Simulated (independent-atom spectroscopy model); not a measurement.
**BaGdCuS₃: photoelectron survey**

Material: BaGdCuS₃, density 5.292 g/cm³ (from a DFT-relaxed cell). Simulated without chemical shifts from Dirac-Slater cross sections, dipole angular factors and TPP-2M paths; analyser transmission is flat. The TPP-2M gap parameter is set to 0, which shortens the paths if the solid is an insulator. At this photon energy non-dipole terms are ignored and TPP-2M is extrapolated. Listed are full shells bound by more than 14 eV, with kinetic energy above 150 eV and area above 1 % of the strongest (a doublet is listed only if both partners pass the cuts on binding and kinetic energy, and then whole if its stronger partner passes 1 %); Auger lines and the 2s levels of N, O and F are left out, and shallow levels are bands in real solids.

Conditions: photon energy 9251.7 eV, 54.7° between source and analyser.

| binding energy (eV) | assignment | relative intensity |
| --- | --- | --- |
| 20.0 | Gd 5p | 2.6 |
| 36.0 | Gd 5s | 1.4 |
| 75.1 | Cu 3p3/2 | 1.1 |
| 77.3 | Cu 3p1/2 | 0.63 |
| 89.9 | Ba 4d5/2 | 1.8 |
| 92.6 | Ba 4d3/2 | 1.3 |
| 122.5 | Cu 3s | 2.6 |
| 142.6 | Gd 4d | 7.8 |
| 178.6 | Ba 4p3/2 | 6.5 |
| 192.0 | Ba 4p1/2 | 3.8 |
| 230.9 | S 2s | 6.2 |
| 253.5 | Ba 4s | 5.0 |
| 271.0 | Gd 4p3/2 | 11.4 |
| 286.0 | Gd 4p1/2 | 6.8 |
| 378.6 | Gd 4s | 7.5 |
| 780.5 | Ba 3d5/2 | 9.0 |
| 795.7 | Ba 3d3/2 | 6.6 |
| 932.7 | Cu 2p3/2 | 8.3 |
| 952.3 | Cu 2p1/2 | 4.5 |
| 1063.0 | Ba 3p3/2 | 28.9 |
| 1096.7 | Cu 2s | 16.5 |
| 1137.0 | Ba 3p1/2 | 16.8 |
| 1189.6 | Gd 3d5/2 | 20.8 |
| 1221.9 | Gd 3d3/2 | 15.5 |
| 1293.0 | Ba 3s | 19.7 |
| 1544.0 | Gd 3p3/2 | 46.5 |
| 1688.0 | Gd 3p1/2 | 27.0 |
| 1881.0 | Gd 3s | 26.2 |
| 2472.0 | S 1s | 73.1 |
| 5247.0 | Ba 2p3/2 | 100.0 |
| 5624.0 | Ba 2p1/2 | 54.7 |
| 5989.0 | Ba 2s | 43.0 |
| 7243.0 | Gd 2p3/2 | 97.6 |
| 7930.0 | Gd 2p1/2 | 42.0 |
| 8376.0 | Gd 2s | 19.3 |
| 8979.0 | Cu 1s | 16.8 |

Problem. How do the shares of the listed intensity compare with the atomic fractions?

Solution. Gd: 43.8 % of the intensity, 16.7 % of the atoms; Ba: 39.1 % of the intensity, 16.7 % of the atoms; S: 10.4 % of the intensity, 50.0 % of the atoms; Cu: 6.7 % of the intensity, 16.7 % of the atoms. Subshell cross sections and mean free paths differ from peak to peak.
